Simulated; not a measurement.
**EuPb₃, first-principles data**

EuPb$_{3}$:
```xyz
4
Lattice="4.9304 0.0000 0.0000 0.0000 4.9304 0.0000 0.0000 0.0000 4.9304" Properties=species:S:1:pos:R:3 pbc="T T T"
Pb     0.0000     2.4652     2.4652
Pb     2.4652     0.0000     2.4652
Pb     2.4652     2.4652     0.0000
Eu     0.0000     0.0000     0.0000
```
The run is spin-polarised; directions of the spins, atom by atom: 0 0 0 ↑.

Space group Pm-3m (No. 221), Cu3Au type; conventional cell a = b = c = 4.9304 Å, α = β = γ = 90.00°.

Method: r²SCAN in a plane-wave PAW code. The cell and atoms are relaxed at this level. Other levels are named where they apply.

Cell and energy:

```json
{
 "volume_per_atom": "29.96 Å³",
 "density": "10.72 g/cm³",
 "Formation energy from the elements (no fitted shifts)": "-0.48 eV/atom"
}
```

Electronic structure:

```json
{
 "electronic_character": "metallic (no gap)",
 "Density of states at the Fermi level": "0.14 states/eV per atom (mean over ±0.08 eV)"
}
```

Magnetism:

```json
{
 "magnetic_order": "ferromagnetic",
 "net_moment": "1.75 μB per atom"
}
```

Mechanics:

```json
{
  "Bulk modulus (Birch–Murnaghan fit)": "43.3 GPa",
  "Pressure derivative B′": "4.8"
}
```

Charges:

```json
{
 "bader_charges": "Pb -0.41, Eu +1.22 e"
}
```

The workflow started from an entry of the Crystallography Open Database (COD). Its standing as an ambient phase is unchecked. The cell was relaxed with r²SCAN under the symmetry of its start; whether a distortion lowers the energy is not shown. Spin order of the final state: ferromagnetic, the only order run, not a proven ground state. The cell computed holds one magnetic atom, so no antiferromagnetic order was within reach. The 4f shell is in the valence, and the state reached may lie above the lowest one. Other orbital occupations within this spin state were not tried. No Hubbard U is applied. The references are the lowest solids computed at this level, not always the standard phases. Scalar-relativistic: spin–orbit coupling is off unless named, which matters more the heavier the elements.

Potentials: the later of the program's two PAW sets.
